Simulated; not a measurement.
## Bi2Te3: ²⁰⁹Bi NMR of the central transition

Cell: a structure deposited in the COD whose atoms were relaxed with PBE, the cell held.

```
CELL_PARAMETERS angstrom
2.19300 1.26613 10.16567
-2.19300 1.26613 10.16567
0.00000 -2.53226 10.16567
ATOMIC_POSITIONS crystal
Bi 0.39998 0.39998 0.39998
Bi 0.60002 0.60002 0.60002
Te 0.00000 0.00000 0.00000
Te 0.20979 0.20979 0.20979
Te 0.79021 0.79021 0.79021
```

Sites (sets of like atoms) are named by element and the number of their first atom in this list.

Method: Kohn–Sham DFT, r2SCAN, plane waves and PAW, scalar-relativistic, 500 eV cutoff, Γ-centred 12×12×12 k-points, Fermi–Dirac smearing 0.02 eV.

²⁰⁹Bi has I = 9/2 and Q = -516.0 mb (Pyykkö 2018); at 28.2 T its Larmor frequency is ν₀ = 196.3 MHz (from the bare nuclear moment; shielding lowers the observed one by a per cent or two). Only the quadrupole interaction is simulated: positions count from each site's isotropic chemical shift, and J coupling is left out, as are shift anisotropy and dipolar coupling, which fast spinning averages.

(1) Give C_Q, η, the quadrupolar product P_Q = |C_Q|(1 + η²/3)^½, the second-order isotropic shift and the breadth of the pattern (fast magic-angle spinning) for each Bi site.

Answers

(1) 

```json
{"site": "Bi", "first shell": "6 Te at 3.07–3.25 Å", "C_Q (MHz)": "-42.7", "η": "0.00", "P_Q (MHz)": "42.7", "δ_QIS (ppm)": "-65.8", "breadth (kHz)": "27.7"}
```

δ_QIS = −(ν_Q²/30ν₀²)[I(I+1) − 3/4](1 + η²/3) × 10⁶ ppm with ν_Q = 3|C_Q|/[2I(2I−1)]; it falls as 1/B₀² in ppm, and the breadth as 1/B₀ in kHz.

The broadest static pattern spans 67 kHz. The table holds for spinning faster than that; slower spinning leaves sidebands.

An axis of threefold or higher order runs through Bi, so V_zz lies along it and η is zero.

Spin–orbit coupling is left out, which by the program's warning shifts gradients at and beside heavy atoms such as Bi by some per cent, and by up to a factor of two. Newer work puts Q(²⁰⁹Bi) near −420 mb, which would lower these couplings by about a fifth.

The run behind this (5 atoms in its input) took 3.2 min on one thread of Intel Xeon Platinum 8259CL (Skylake/Cascade Lake), with a peak memory of 1.6 GiB. The command was `dft run input.yaml --threads 1 --pin off --max-ram 3072MiB --backend cpu --events-out ev --progress --plain --runs-dir out`. The host was shared, so the time is rough. The program was a development build.
